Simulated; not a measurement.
CdO:
```cif
data_Cd4O4
_chemical_formula_sum 'Cd4 O4'
_space_group_name_H-M_alt 'Fm-3m'
_space_group_IT_number 225
_space_group_name_Hall '-F 4 2 3'
_cell_length_a 4.70803
_cell_length_b 4.70803
_cell_length_c 4.70803
_cell_angle_alpha 90.000
_cell_angle_beta 90.000
_cell_angle_gamma 90.000
loop_
_atom_site_label
_atom_site_type_symbol
_atom_site_symmetry_multiplicity
_atom_site_Wyckoff_symbol
_atom_site_fract_x
_atom_site_fract_y
_atom_site_fract_z
_atom_site_occupancy
Cd1 Cd 4 a 0.00000 0.00000 0.00000 1
O1 O 4 b 0.50000 0.50000 0.50000 1
```
(The calculation used a cell of 2 atoms; values per cell refer to that cell.)

Relaxed with r²SCAN.

Question: Which orbitals make up the states near the band edges at the r²SCAN level (PAW)?

Answer: Top 1 eV of the valence band: O 2p 86 %, Cd 4d 12 %. Bottom 1 eV of the conduction band: Cd 5s 56 %, O 2p 21 %, O 2s 21 %. Projections are on Löwdin-orthogonalised atomic valence shells; empty p or d shells of many metals are not among them.

Question: Tabulate the density of states.

Answer: States/eV per cell of 2 atoms, in 0.25 eV bins, energy from the valence-band maximum.

```tsv
E (eV)	total	Cd 4d	O 2p	Cd 5s
-7.85	0.01	0.01	0.00	0.00
-7.60	1.10	0.86	0.16	0.07
-7.35	8.01	6.98	0.86	0.15
-7.10	9.32	8.45	0.79	0.04
-6.85	4.40	4.07	0.30	0.01
-6.60	4.69	4.56	0.12	0.00
-6.35	10.90	10.73	0.10	0.00
-6.10	1.55	1.44	0.03	0.00
-5.85	0.01	0.01	0.00	0.00
-5.60	0.00	0.00	0.00	0.00
-5.35	0.00	0.00	0.00	0.00
-5.10	0.00	0.00	0.00	0.00
-4.85	0.00	0.00	0.00	0.00
-4.60	0.00	0.00	0.00	0.00
-4.35	0.00	0.00	0.00	0.00
-4.10	0.09	0.00	0.08	0.00
-3.85	0.78	0.14	0.48	0.12
-3.60	3.00	0.48	1.87	0.54
-3.35	2.74	0.40	1.70	0.51
-3.10	0.81	0.09	0.49	0.16
-2.85	0.56	0.05	0.39	0.08
-2.60	0.95	0.07	0.76	0.06
-2.35	1.17	0.07	1.00	0.04
-2.10	1.23	0.08	1.08	0.02
-1.85	1.49	0.11	1.29	0.03
-1.60	1.80	0.14	1.57	0.04
-1.35	2.08	0.15	1.83	0.03
-1.10	1.72	0.16	1.49	0.02
-0.85	1.57	0.17	1.35	0.01
-0.60	1.55	0.18	1.33	0.01
-0.35	1.51	0.19	1.29	0.00
-0.10	0.95	0.12	0.81	0.00
0.15	0.00	0.00	0.00	0.00
0.40	0.00	0.00	0.00	0.00
0.65	0.01	0.00	0.00	0.01
0.90	0.02	0.00	0.00	0.01
1.15	0.02	0.00	0.01	0.01
1.40	0.03	0.00	0.01	0.02
1.65	0.04	0.00	0.01	0.02
1.90	0.05	0.00	0.02	0.03
2.15	0.06	0.00	0.02	0.03
2.40	0.08	0.00	0.03	0.04
2.65	0.09	0.00	0.03	0.04
2.90	0.10	0.00	0.04	0.05
3.15	0.12	0.00	0.04	0.06
3.40	0.14	0.00	0.05	0.07
3.65	0.17	0.00	0.06	0.09
3.90	0.19	0.00	0.06	0.10
4.15	0.23	0.00	0.07	0.12
4.40	0.27	0.00	0.08	0.14
4.65	0.37	0.00	0.10	0.21
4.90	0.61	0.00	0.13	0.39
```

The r²SCAN relaxation kept the symmetry of its start. Scalar-relativistic: spin–orbit coupling is off unless named, which matters more the heavier the elements.

Potentials: the earlier of the program's two PAW sets.
